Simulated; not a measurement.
# Structure search for Ba2S

Level of theory: DFT PBE, scalar-relativistic, plane waves, PAW. Settings: cutoff 420 eV, Γ-centred meshes spaced at most about 0.3 Å⁻¹, and about 0.25 Å⁻¹ or finer for metals (2π included), Gaussian smearing. No spin polarisation.

Energies over the elements count from the elements' standard structures at the same level, with no fitted energy shifts.

These are static total energies at zero pressure. Larger cells and other orderings weren't all tried, so the list isn't exhaustive. A magnetic state wasn't ruled out in cells without spin, among them I4_1/amd, P4/mmm, Fm-3m, Fd-3m. The reference form of S is held partly by dispersion forces, which this level lacks.

Invented guesses were relaxed alike, and ends that match in structure were merged. ΔE counts from the first row. Coordination counts S atoms around Ba (those within 1.25 times the shortest such distance or 1.15 times the sum of covalent radii; the shortest distance is added where it is long for a bond). The ends were matched against large subsets of the Crystallography Open Database and the Materials Project, so a missing match doesn't prove that a structure is unreported.

| # | reached from | type and space group | atoms | Å³/atom | coordination | ΔE (meV/atom) | gap on mesh (eV) | in databases |
| --- | --- | --- | --- | --- | --- | --- | --- | --- |
| 1 | a relaxed cell, shaken at random and relaxed again | anti-anatase, I4_1/amd (No. 141) | 6 | 44.4 | Ba 3 | 0 | 0.00 | no match |
| 2 | random cell with space group Pmma | P4/mmm (No. 123) | 3 | 39.2 | Ba 4 | 169 | 0.00 | no match |
| 3 | anti-fluorite type (Fm-3m) | anti-fluorite, Fm-3m (No. 225) | 3 | 36.0 | Ba 4 | 198 | 0.00 | no match |
| 4 | cubic Laves (C15) type (Fd-3m) | Fd-3m (No. 227) | 6 | 36.6 | Ba 6 from 4.0 Å | 1247 | 0.00 | no match |

The lowest: Space group I4_1/amd (No. 141), tetragonal, a = 6.357 Å, c = 13.189 Å. Around Ba lie 3 S at 3.18 Å and 12 Ba at 4.42–4.75 Å; S has 6 Ba at 3.18 Å. Its energy over the elements is −1.32 eV/atom. A negative formation energy is needed for stability but isn't enough: competing phases decide. An observed structure of this formula, if there is one, may be missing.

```cif
data_structure
_symmetry_space_group_name_H-M 'I4_1/amd:1'
_symmetry_Int_Tables_number 141
_cell_length_a 6.3566
_cell_length_b 6.3566
_cell_length_c 13.1885
_cell_angle_alpha 90.000
_cell_angle_beta 90.000
_cell_angle_gamma 90.000
_cell_volume 532.91
loop_
_atom_site_label
_atom_site_type_symbol
_atom_site_symmetry_multiplicity
_atom_site_Wyckoff_symbol
_atom_site_fract_x
_atom_site_fract_y
_atom_site_fract_z
_atom_site_occupancy
Ba1 Ba 8 e 0.50000 0.50000 0.25879 1
S1 S 4 a 0.00000 0.50000 0.25000 1
```

The second: Space group P4/mmm (No. 123), tetragonal, a = 3.909 Å, c = 7.690 Å. Ba is surrounded by 4 S at 3.29 Å, 1 Ba at 3.58 Å and 5 Ba at 3.91–4.11 Å; S has 8 Ba at 3.29 Å and 4 S at 3.91 Å. Counting S atoms around Ba, the first has Ba 3 and the second has Ba 4. Cells relaxed within their symmetry can be saddle points.

```cif
data_structure
_symmetry_space_group_name_H-M 'P 1'
_symmetry_Int_Tables_number 1
_cell_length_a 3.9094
_cell_length_b 3.9094
_cell_length_c 7.6904
_cell_angle_alpha 90.000
_cell_angle_beta 90.000
_cell_angle_gamma 90.000
_cell_volume 117.53
loop_
_atom_site_label
_atom_site_type_symbol
_atom_site_fract_x
_atom_site_fract_y
_atom_site_fract_z
_atom_site_occupancy
Ba1 Ba 0.00000 0.00000 0.76729 1
Ba2 Ba 0.00000 0.00000 0.23271 1
S1 S 0.50000 0.50000 0.00000 1
```

Some structure types and database cells were kept out of the candidates from the start, so a known form may be missing.
